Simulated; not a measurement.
**A decomposition energy, worked out: Si2Bi2Te**

Theory: DFT PBE, scalar-relativistic, plane waves, PAW. Settings: cutoff 420 eV, Γ-centred meshes spaced at most about 0.3 Å⁻¹, and about 0.25 Å⁻¹ or finer for metals (2π included), Gaussian smearing. No spin polarisation.

Energies over the elements count from the elements' standard structures at the same level, with no fitted energy shifts.

Temperature and zero-point effects are left out. These runs have no spin–orbit coupling, which can matter for Bi and Te. The reference form of Te is held partly by dispersion forces, which this level lacks.

A trial structure of Si2Bi2Te (reached from: random cell; relaxed: space group P-3m1 (No. 164), a = 4.236 Å, c = 9.763 Å) has a formation energy of 0.359 eV/atom. It holds Si–Si pairs (shortest 2.29 Å). At its composition the lowest mixture among the elements and 8 reference phases computed alike (others may be missing) consists of these:

```
        phase   source  ΔE_f (eV/atom)
   Si (solid)  element          -0.001
   Bi (solid)  element          -0.002
Bi4Te3 (R-3m)      COD          -0.174
```

The lowest database cells of Si (-0.001) and Bi (-0.002) lie slightly below the reference, hence the non-zero entries.

Problem. Write the balanced decomposition and find its energy per atom, per formula unit and per mole of formula units.

Solution. Balancing Si, Bi and Te gives 3 Si2Bi2Te → 6 Si + 2 Bi + Bi4Te3. The left side holds 15 atoms, and the products take 6/15 (Si), 2/15 (Bi) and 7/15 (Bi4Te3) of them. The mixture therefore lies at 6/15 × (-0.001) + 2/15 × (-0.002) + 7/15 × (-0.174) = -0.082 eV/atom. The reaction energy is -0.082 − (0.359) = -0.441 eV/atom. Times 5 atoms that is -2.205 eV per Si2Bi2Te, and times 96.485 it is -213 kJ per mole of Si2Bi2Te. Decomposition is downhill, so the trial structure is unstable against this mixture.
